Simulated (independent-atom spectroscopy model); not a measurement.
Rb₂AgAsF₆: X-ray fluorescence

Material: Rb₂AgAsF₆, density 4.202 g/cm³ (from a DFT-relaxed cell). Calculated with the Sherman equation for a thick sample under monochromatic light: primary fluorescence only, ideal detector. Only a fixed set of main lines is modelled (Kα, Kβ; from Sc Lℓ, Lη, Lα, Lβ1-4,6,15, Lγ1-3; from Gd Mα and Mβ, which are rough), and Siegbahn partners within 80 eV are merged at their weighted mean. Lines under 1 keV or 0.3 % are left out.

Input settings:

```yaml
task: "xrf"
elements: ["Rb", "Ag", "As", "F"]
counts: [2, 1, 1, 6]
density: 4.202   # g/cm^3
photon_energy: 17.479   # keV
incidence_angle: 45   # deg
take_off_angle: 45   # deg
```

Conditions: 17.479 keV photons, incidence 45°, take-off 45° from the surface.

```
energy (keV)  assignment  relative intensity  depth (μm)
      10.532    As Kα1,2                28.2          17
      11.724    As Kβ1,3                 4.7          20
      13.375    Rb Kα1,2               100.0          18
      14.958    Rb Kβ1,3                17.7          21
      15.185      Rb Kβ2                 2.1          21
```

The depth is the 1/e sampling depth of each line in this geometry.

No peak is listed for Ag, F: its lines are not excited, lie outside the range or fall under the cut.
